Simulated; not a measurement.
An input:

Input:
```yaml
crystal:
  lattice:
    - [3.3547603069, 0.0, 0.0]
    - [-1.6773801535, 2.9053076494, 0.0]
    - [0.0, 0.0, 5.423575798]
  atoms:
    - { symbol: In, position: [0.3333333333, 0.6666666667, 0.25] }
    - { symbol: In, position: [0.6666666667, 0.3333333333, 0.75] }
kpoints:
  mp_grid: { grid: [14, 14, 8] }
hamiltonian:
  xc: r2scan
  pseudopotentials: { kind: paw }
scf:
  occupations: { method: gaussian, width: 0.1 }
relax:
  f_tol: 0.01
  max_steps: 60
  cell: { stress_tol: 0.008 }
output: { eigenvalues: true }
```

How many symmetry operations and irreducible k-points will the run report?

24 operations, 120 of 1568 k-points.

With a cutoff of 500 eV, how many plane waves at Γ?

1327.

It took about 110 core-seconds (a rough figure) on shared server cores.

Space group P6_3/mmc (hcp (Mg type)). The first step of the workflow began from a Materials Project structure, measured or hypothetical; the Crystallography Open Database copy checked does not list it. It is not the phase usual at ambient conditions (space group No. 139). The cell was relaxed with r²SCAN under the symmetry of its start; whether a distortion lowers the energy is not shown.

Potentials: the later of the program's two PAW sets.

The program is a plane-wave DFT code.
